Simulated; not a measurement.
One crystal and one scan (energy against volume) at two levels, PBE (plane waves to 420 eV, PAW, scalar-relativistic) and PBEsol (plane waves to 420 eV, PAW, scalar-relativistic), each from its own relaxed cell and on its own mesh.

The crystal is Si (space group Ia-3); the cell is scaled evenly about its relaxed volume V₀.

E stands for the smeared free energy. Si was relaxed with its symmetry unable to fall. This is one of several known forms of Si; the measured ambient cells at hand have space group No. 227. Both scans cover V/V₀ from 0.900 to 1.100.

| quantity | run 1 | run 2 |
|---|---|---|
| Lattice constant a (Å) | 6.659 | 6.602 |
| Pressure at the smallest volume (GPa) | 11.1 | 11.9 |
| Energy cost of the largest compression (meV/atom) | 58 | 61 |
| Energy cost of the largest expansion (meV/atom) | 41 | 43 |
| Bulk modulus B₀ (third-order Birch-Murnaghan fit) (GPa) | 84.0 | 90.4 |
| Pressure for 5 % compression (fit) (GPa) | 4.8 | 5.2 |

Problem. Which run is which level?

Solution. Run 1 is PBE, run 2 is PBEsol. PBE gives the higher value for: lattice constant a. PBE gives the lower value for: pressure at the smallest volume; energy cost of the largest compression; bulk modulus B₀; pressure for 5 % compression.

(A scan under strain: stresses follow from slopes of the energy per volume, elastic moduli from its curvatures.)
